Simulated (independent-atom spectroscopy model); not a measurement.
Simulated: specular X-ray reflectivity by Parratt recursion with Névot-Croce roughness and Henke factors; no beam divergence or background; θ is the grazing angle of incidence, not 2θ. Photon energy 6930.3 eV (λ = 1.7890 Å).

Problem. A film of SnO₂ lies on Al₂O₃ (density 3.95 g/cm³, roughness 0.41 nm). What thickness, density and surface roughness give this curve?

(θ (°), log₁₀ R): (0.100, -0.02), (0.150, -0.04), (0.200, -0.05), (0.250, -0.08), (0.300, -0.11), (0.350, -0.25), (0.400, -0.44), (0.450, -0.70), (0.500, -1.07), (0.550, -1.54), (0.600, -1.97), (0.650, -2.06), (0.700, -2.00), (0.750, -2.01), (0.800, -2.10), (0.850, -2.28), (0.900, -2.54), (0.950, -2.83), (1.000, -3.03), (1.050, -3.01), (1.100, -2.92), (1.150, -2.88), (1.200, -2.91), (1.250, -3.02), (1.300, -3.20), (1.350, -3.44), (1.400, -3.64), (1.450, -3.70), (1.500, -3.61), (1.550, -3.53), (1.600, -3.51), (1.650, -3.55), (1.700, -3.67), (1.750, -3.84), (1.800, -4.04), (1.850, -4.18), (1.900, -4.18), (1.950, -4.10), (2.000, -4.03), (2.050, -4.02), (2.100, -4.07), (2.150, -4.18), (2.200, -4.33), (2.250, -4.50), (2.300, -4.60), (2.350, -4.58), (2.400, -4.51), (2.450, -4.46), (2.500, -4.46), (2.550, -4.51), (2.600, -4.61), (2.650, -4.75), (2.700, -4.88), (2.750, -4.95), (2.800, -4.94), (2.850, -4.89), (2.900, -4.85), (2.950, -4.85), (3.000, -4.91), (3.050, -5.00)

Solution. The curve was made with thickness 11.4 nm, density 6.38 g/cm³ and roughness 0.23 nm. In a fit the fringe spacing fixes the thickness, the fringe contrast, and the critical angle where the film's is the higher one, the density, and the decay at high angle the roughness. Three successive clear minima on this grid, from 1.85° to 2.75°, give λ/(2Δsin θ) ≈ 11 nm without a refraction correction.
